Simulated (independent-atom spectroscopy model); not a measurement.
Simulated microprobe data: single-scattering Monte Carlo (8000 tracks, Dirac elastic cross sections, Joy-Luo stopping), k-ratios against notional pure-element standards, absorption on the way out, no fluorescence or Coster-Kronig feeding. H to Be give no line.

Q: At 20 keV and take-off angle 40° a compound of density 4.804 g/cm³ gives the k-ratios K Kα 0.0875, Th Mα 0.444, Cu Kα 0.152, S Kα 0.201. It holds only these elements. What is its simplest formula?

A: The composition follows by iterating the matrix correction: KThCuS₃, with mass fractions K 9.1 %, Th 53.8 %, Cu 14.7 %, S 22.3 %. The matrix corrections, mass fraction over k-ratio, are K 1.04, Th 1.21, Cu 0.97, S 1.11; the escaping fractions of the generated X-rays are K 0.77, Th 0.72, Cu 0.94, S 0.67.

Run: 2.6 s of CPU time on 1 thread of Intel(R) Xeon(R) Processor @ 2.60GHz (shared host), peak memory 0.87 GiB. The time includes the standards where they had not yet been cached.
